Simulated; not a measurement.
Input, command and steps of a relaxation.

```yaml
crystal:
  lattice:
    - [2.9233806193, 0.0, 0.0]
    - [0.0, 2.9233806193, 0.0]
    - [0.0, 0.0, 3.8317167403]
  atoms:
    - { symbol: Hf, position: [0.5, 0.5, 0.5], spin: -0.13 }
    - { symbol: Cr, position: [0.0, 0.0, 0.0], spin: 2.53 }
basis:
  ecutwfc: 420
kpoints:
  mp_grid: { grid: [6, 6, 4] }
hamiltonian:
  xc: pbe
scf:
  occupations: { method: gaussian, width: 0.1 }
  lower_state_search: "off"
output:
  forces: true
  stress: true
  eigenvalues: true
  populations: true
magnetization:
  spin_polarized: true
relax:
  adjacent_minimum: "off"
  f_tol: 0.04
  max_steps: 70
  cell: { stress_tol: 0.4 }
```

```bash
dft run input.yaml --threads 1 --pin off --max-ram 2560MiB --backend cpu --events-out ev --progress --plain --runs-dir out
```

These are results of an electronic-structure code, DFT PBE, scalar-relativistic, plane waves, PAW, not measurements.

Of 10 frames 9 are shown, positions in Å and forces in eV/Å; the SCF threshold varies from step to step. Steps run on the plane waves of an earlier cell, with a Pulay correction in the pressure. The basis is chosen afresh for the last frame, the zero of the energies, and at times for earlier ones too; energy and pressure step there, also at an unchanged geometry. Here that happened at step 8 (-4 meV/atom, 0.5 GPa); the frames before carry an error of that size.

```xyz
2
Lattice="2.9234 0.0000 0.0000 0.0000 2.9234 0.0000 0.0000 0.0000 3.8317" Properties=species:S:1:pos:R:3:forces:R:3 pbc="T T T" step=1 free_energy_over_end_meV_per_atom=225.28 pressure_GPa=11.58
Hf    1.4617    1.4617    1.9159    0.0000    0.0000    0.0000
Cr    0.0000    0.0000    0.0000    0.0000    0.0000    0.0000
2
Lattice="3.0659 0.0000 0.0000 0.0000 3.0659 0.0000 0.0000 0.0000 3.7856" Properties=species:S:1:pos:R:3:forces:R:3 pbc="T T T" step=2 free_energy_over_end_meV_per_atom=123.73 pressure_GPa=-0.87
Hf    1.5329    1.5329    1.8928    0.0000    0.0000    0.0000
Cr    0.0000    0.0000    0.0000    0.0000    0.0000    0.0000
2
Lattice="3.1230 0.0000 0.0000 0.0000 3.1230 0.0000 0.0000 0.0000 3.6380" Properties=species:S:1:pos:R:3:forces:R:3 pbc="T T T" step=3 free_energy_over_end_meV_per_atom=92.93 pressure_GPa=-1.40
Hf    1.5615    1.5615    1.8190    0.0000    0.0000    0.0000
Cr    0.0000    0.0000    0.0000    0.0000    0.0000    0.0000
2
Lattice="3.1755 0.0000 0.0000 0.0000 3.1755 0.0000 0.0000 0.0000 3.4513" Properties=species:S:1:pos:R:3:forces:R:3 pbc="T T T" step=4 free_energy_over_end_meV_per_atom=40.72 pressure_GPa=-2.14
Hf    1.5878    1.5878    1.7256    0.0000    0.0000    0.0000
Cr    0.0000    0.0000    0.0000    0.0000    0.0000    0.0000
2
Lattice="3.2150 0.0000 0.0000 0.0000 3.2150 0.0000 0.0000 0.0000 3.2623" Properties=species:S:1:pos:R:3:forces:R:3 pbc="T T T" step=5 free_energy_over_end_meV_per_atom=5.79 pressure_GPa=0.77
Hf    1.6075    1.6075    1.6311    0.0000    0.0000    0.0000
Cr    0.0000    0.0000    0.0000    0.0000    0.0000    0.0000
2
Lattice="3.2435 0.0000 0.0000 0.0000 3.2435 0.0000 0.0000 0.0000 3.2042" Properties=species:S:1:pos:R:3:forces:R:3 pbc="T T T" step=6 free_energy_over_end_meV_per_atom=5.34 pressure_GPa=0.46
Hf    1.6217    1.6217    1.6021    0.0000    0.0000    0.0000
Cr    0.0000    0.0000    0.0000    0.0000    0.0000    0.0000
2
Lattice="3.2350 0.0000 0.0000 0.0000 3.2350 0.0000 0.0000 0.0000 3.2363" Properties=species:S:1:pos:R:3:forces:R:3 pbc="T T T" step=7 free_energy_over_end_meV_per_atom=4.31 pressure_GPa=-0.05
Hf    1.6175    1.6175    1.6182    0.0000    0.0000    0.0000
Cr    0.0000    0.0000    0.0000    0.0000    0.0000    0.0000
2
Lattice="3.2350 0.0000 0.0000 0.0000 3.2350 0.0000 0.0000 0.0000 3.2363" Properties=species:S:1:pos:R:3:forces:R:3 pbc="T T T" step=8 free_energy_over_end_meV_per_atom=0.19 pressure_GPa=0.48
Hf    1.6175    1.6175    1.6182    0.0000    0.0000    0.0000
Cr    0.0000    0.0000    0.0000    0.0000    0.0000    0.0000
2
Lattice="3.2424 0.0000 0.0000 0.0000 3.2424 0.0000 0.0000 0.0000 3.2318" Properties=species:S:1:pos:R:3:forces:R:3 pbc="T T T" step=10 free_energy_over_end_meV_per_atom=0.00 pressure_GPa=0.05
Hf    1.6212    1.6212    1.6159    0.0000    0.0000    0.0000
Cr    0.0000    0.0000    0.0000    0.0000    0.0000    0.0000
```

The start puts this composition into another compound's structure type, which needn't suit it. At the end the space group is Pm-3m (tolerance 0.05 Å).

The run took 35 s on 1 thread of Arm Neoverse V2, with other jobs on the host, peak memory 0.34 GiB.

The k mesh is coarse. Spin-orbit coupling is left out, which matters for the bands of heavy elements. 